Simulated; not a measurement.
The slice is one period of a {110} plane through atoms; its size isn't given.

Computed with r2SCAN (plane waves to 500 eV, PAW, scalar-relativistic). Inside the PAW spheres the values are not all-electron values, and peaks at nuclei hang on which shells count as valence.

```
|1111112222222222222222222222222222221111|
|1111222222222222111111111122222222222211|
|2222222222221111111111111111112222222222|
|2222222222221111000000000011112222222222|
|2222222222111100000000000000111122222222|
|2222222211111100000000000000111111222222|
|2222221111110000000000000000001111112222|
|1111111111110000000000000000001111111111|
|1111111111000000000000000000000011111111|
|1111110000000000000000000000000000001111|
|0000000000000000111111111100000000000000|
|0000000000001111111111111111110000000000|
|0000000000111111222222222211111100000000|
|0000000011112222222222222222221111000000|
|0000001111222233333333333333222211110000|
|0000001122223333334444443333332222110000|
|0000111122333344444444444444333322111100|
|1111112222334444555566555544443322221111|
|1111222233334455667788776655443333222211|
|1122222233444455779999997755444433222222|
|2222223333444466889999998866444433332222|
|2222333333444455779999997755444433333322|
|2233333344444455667788776655444444333333|
|2233333344444444555566555544444444333333|
|2222333333444444444444444444444433333322|
|1122223333334444444444444444443333332222|
|1111222233333333333333333333333333222211|
|1111112233333333332222223333333333221111|
```
Scale: ten equal steps from -1.79 (start of '0') to 1.66 (end of '9'), in the order '0123456789'. Values: log₁₀ of the valence density in e/Å³. The map has 20 points along u (two characters each, u = 0 at the left) and 28 along v (v = 0 in the bottom row). The scale is logarithmic, as a density can span decades between atoms and voids.

```
|xxxxxx002244555555444444555555442200xxxx|
|xxxx0000112233332222222222333322110000xx|
|0000111122221111111100111111112222111100|
|2222222222111100000000000000111122222222|
|3333332222110000000000000000001122223333|
|3333332211110000000000000000001111223333|
|2222221111000000000000000000000011112222|
|1111111100000000000000000000000000111111|
|0000000000000000000000000000000000000000|
|0000000000000000000000000000000000000000|
|0000000000000000000000000000000000000000|
|0000000000000011112222221111000000000000|
|0000000000001122334444443322110000000000|
|0000000000113344556666665544331100000000|
|0000000011334466667777776666443311000000|
|0000001133446666777777777766664433110000|
|0000112244556666666666666666665544221100|
|0000113355666666555544555566666655331100|
|001122556666665533xxxxxx3355666666552211|
|1122446677776644xxxxxxxxxx44667777664422|
|2233557788776644xxxxxxxxxx44667788775533|
|3344668888887755xxxxxxxxxx55778888886644|
|335577999999886644xxxxxx4466889999997755|
|2244889999998888665544556688889999998844|
|0022669999999988776666667788999999996622|
|xxxx3388999999888877777788889999998833xx|
|xxxxxx448899998888777777888899998844xxxx|
|xxxxxx115577777777666666777777775511xxxx|
```
Scale: ten equal steps from 0.01 (start of '0') to 0.93 (end of '9'), in the order '0123456789'. Values: electron localisation function (ELF). The map has 20 points along u (two characters each, u = 0 at the left) and 28 along v (v = 0 in the bottom row). Points within 0.5 Å of a nucleus are blanked (x), as the pseudised field means little there.

Problem. Which relaxed crystal do these maps come from?
A) CdTe (zinc blende)
B) GaSb (zinc blende)
C) AlAs (zinc blende)

Solution. C, AlAs (zinc blende). Atoms on the slice: As at (0.50, 0.25); Al at (0.00, 0.00)

All were relaxed with their symmetry unable to fall. Spin-orbit coupling is left out. The PAW data are the program's earlier set.
